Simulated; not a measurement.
ZnInGaO$_{4}$ in space group R3m (No. 160; Pearson symbol hR7) under volume change, r²SCAN (plane waves, PAW), shape and atoms relaxed at each volume. The cell is an ordered model, with Ga and Zn in separate layers; in the real crystal they share one kind of site at random.

| V (Å³/atom) | E − E(relaxed) (meV/atom) | P (GPa) | gap on the k-mesh (eV) |
|---|---|---|---|
| 10.597 | 63.0 | 21.00 | 2.14 |
| 10.946 | 26.4 | 12.82 | 2.01 |
| 11.296 | 6.2 | 5.88 | 1.89 |
| 11.645 | 0.0 | 0.00 | 1.77 |
| 11.994 | 5.6 | -5.00 | 1.65 |
| 12.344 | 21.2 | -9.23 | 1.54 |
| 12.693 | 45.4 | -12.82 | 1.44 |

What does a third-order Birch–Murnaghan fit give for V₀, B₀ and B′?

V₀ = 11.64 Å³/atom, B₀ = 180 GPa, B′ = 4.5.

How does the gap respond to pressure near equilibrium?

dE_g/d ln V ≈ -3.9 eV, so dE_g/dP = −(dE_g/d ln V)/B₀ ≈ 22 meV/GPa (for the gap sampled on this mesh).

The r²SCAN relaxation kept the symmetry of its start. Spin–orbit coupling is left out wherever it is not named.

Potentials: the later of the program's two PAW sets.
